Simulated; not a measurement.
BaO in the wurtzite structure (no longer in that coordination), relaxed with r2SCAN, was run in a PAW code under altered settings. All numbers are computed, without spin polarisation but where a row says otherwise.

```
CELL_PARAMETERS angstrom
4.53847 0.00000 0.00000
-2.26924 3.93043 0.00000
0.00000 0.00000 5.57734
ATOMIC_POSITIONS crystal
Ba 0.33333 0.66667 0.93759
Ba 0.66667 0.33333 0.43759
O 0.33333 0.66667 0.43741
O 0.66667 0.33333 0.93741
```

The base run's other keys:
```yaml
kpoints:
  mp_grid: { grid: [6, 6, 2] }
hamiltonian:
  xc: hse06
scf:
  occupations: { method: fixed }
  n_extra_bands: 5
```

It takes 16 iterations with 1897 plane waves at 420 eV and 14 k points, and leaves a mean stress of -0.24 GPa. The gap over this mesh is 3.461 eV.

Outcomes, with energy and stress as changes against the base:
```tsv
setting	outcome	ΔF (meV/atom)	Δ mean stress (GPa)	gap on the mesh (eV)	iterations
PBE hybrid, exx coeff 0.5, omega 0.1 1/Å	converged	–	-1.3	5.449	21
PBE hybrid, exx coeff 0.35, unscreened	converged	–	-0.5	4.986	17
basis.ecutwfc: 900	converged	-2.8	0.0	3.461	19
kpoints.mp_grid.grid: [1, 1, 8]	converged	-612	-9.5	4.136	15
```
A dash marks a value that wasn't obtained or can't be compared. Stress is positive in compression. The base's mesh is coarse for a hybrid, so its own values aren't converged.

- PBE hybrid, exx coeff 0.5, omega 0.1 1/Å. That is 50 % exact exchange, screened with ω = 0.1 1/Å, against HSE06's 25 % screened at 0.208 1/Å. The mean stress moves by -1.3 GPa and the gap on the mesh by +1.987 eV (to 5.449). Totals of different functionals aren't comparable. The program warns that on this mesh the truncation of the exchange isn't bounded, so part of the change can be an error of the mesh.
- PBE hybrid, exx coeff 0.35, unscreened. That is 35 % exact exchange, at all ranges, against HSE06's 25 % screened at 0.208 1/Å. The mean stress moves by -0.5 GPa and the gap on the mesh by +1.524 eV (to 4.986). Totals of different functionals aren't comparable.
- basis.ecutwfc: 900. 6087 plane waves in place of 1897. The free energy moves by -2.8 meV an atom, the mean stress by 0.0 GPa and the gap on the mesh by 0.000 eV (to 3.461). The base cutoff was converged to that degree.
- kpoints.mp_grid.grid: [1, 1, 8]. The free energy moves by -612 meV an atom, the mean stress by -9.5 GPa and the gap on the mesh by +0.675 eV (to 4.136). The mesh is too coarse.

The runs are scalar-relativistic, without spin-orbit coupling.

The stress of a hybrid is loosely converged in these runs.

The meshes of the hybrids are coarse, so their gaps aren't converged to the digits shown.

Timing: 5 timed runs behind this (inputs of 4 atoms) took 6 s to 1.7 min of wall time each (median 23 s), on 4 threads (processor not recorded). Of these: HSE06 single point, 23 s. Launch command: `dft run input.yaml --threads 4 --pin off --max-ram 3686MiB --backend cpu --events-out ev --progress --plain --runs-dir out`. The program was a development build.
